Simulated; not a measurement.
MgCN₂ in space group R-3m (No. 166; Mg on 3a, C on 3b, N on 6c) at seven volumes, DFT-PBEsol with PAW potentials, shape and atoms relaxed at each. One row is withheld.

```json
[
 {"V (Å³/atom)": "9.881", "P (GPa)": "?", "gap on the k-mesh (eV)": "?"},
 {"V (Å³/atom)": "10.206", "P (GPa)": "6.53", "gap on the k-mesh (eV)": "3.54"},
 {"V (Å³/atom)": "10.532", "P (GPa)": "2.99", "gap on the k-mesh (eV)": "3.61"},
 {"V (Å³/atom)": "10.858", "P (GPa)": "0.00", "gap on the k-mesh (eV)": "3.67"},
 {"V (Å³/atom)": "11.184", "P (GPa)": "-2.56", "gap on the k-mesh (eV)": "3.71"},
 {"V (Å³/atom)": "11.509", "P (GPa)": "-4.76", "gap on the k-mesh (eV)": "3.75"},
 {"V (Å³/atom)": "11.835", "P (GPa)": "-6.62", "gap on the k-mesh (eV)": "3.77"}
]
```

**Question.** Fit the shown pressures and predict the withheld one.

**Answer.** P = (3/2)B₀(x^(7/2) − x^(5/2))[1 + (3/4)(B′ − 4)(x − 1)] with x = (V₀/V)^(2/3). Least squares on the six rows gives V₀ = 10.857 Å³/atom, B₀ = 92.4 GPa, B′ = 4.28. At V = 9.881, x = 1.0648 and P = 10.65 GPa. The run itself gave 10.65 GPa.

**Question.** Do the same for the gap.

**Answer.** A parabola in y = ln(V/V₀) gives E_g = 3.67 + (1.7)y + (-6)y² eV; at y = -0.0942 that is 3.45 eV. The run gave 3.46 eV.

The workflow started from a Materials Project entry (that database holds measured and hypothetical structures alike); the Crystallography Open Database copy checked does not list it. Its standing as an ambient phase is unchecked. Symmetry was held in the PBEsol relaxation; of distortions, only those at the zone centre were tested.

Potentials: the later of the program's two PAW sets.
